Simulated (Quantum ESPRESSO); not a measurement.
```
CsCNO
1.0
   -4.04583     3.33358     3.34258
    4.04583    -3.33358     3.34258
    4.04583     3.33358    -3.34258
Cs C N O
2 2 2 2
Direct
  0.24919   0.24919   0.00000
  0.24919   0.74919   0.50000
  0.74940   0.00105   0.24835
  0.75270   0.50105   0.75165
  0.75104   0.12882   0.12222
  0.00660   0.62882   0.87778
  0.75047   0.87094   0.37953
  0.49141   0.37094   0.62047
```
Geometry: a computed entry of the Materials Project; it was not checked against measured cells. It is CsCNO in Ima2; whether this form has been observed was not checked. Stability against distortions was not tested. Forces on the atoms reach 0.34 eV/Å at this level.

A lattice sum over point charges, one formal value an element (Cs +1, C +4, N -3, O -2), with no Sternheimer factor, costs far less than a self-consistent run. Taken along the main axis of each site's self-consistent tensor, it gives:

| site | V along that axis, point charges (a.u.) |
|---|---|
| C (atoms 3, 4) | -0.820 |
| N (atoms 5, 6) | 0.651 |
| O (atoms 7, 8) | 0.575 |

How do the values of the PAW reconstruction of the field gradient on a scalar-relativistic PBE ground state (a modified build of Quantum ESPRESSO, JTH datasets) compare?


```json
[
 {"site": "C", "Vzz, PAW (a.u.)": "-0.439", "PAW over point charges": "0.5"},
 {"site": "N", "Vzz, PAW (a.u.)": "-0.196", "PAW over point charges": "-0.3"},
 {"site": "O", "Vzz, PAW (a.u.)": "1.165", "PAW over point charges": "2.0"}
]
```
Along that axis the sign differs on N.  Cores are frozen. Against all-electron runs on small test molecules, this scheme's |Vzz| missed by +9 % on C, under 1 % on N, −2 to +6 % on O. Cs had no test against all-electron runs. Spin–orbit coupling is left out, a limit on Cs. Where η passes 0.9 the sign of Vzz means little.
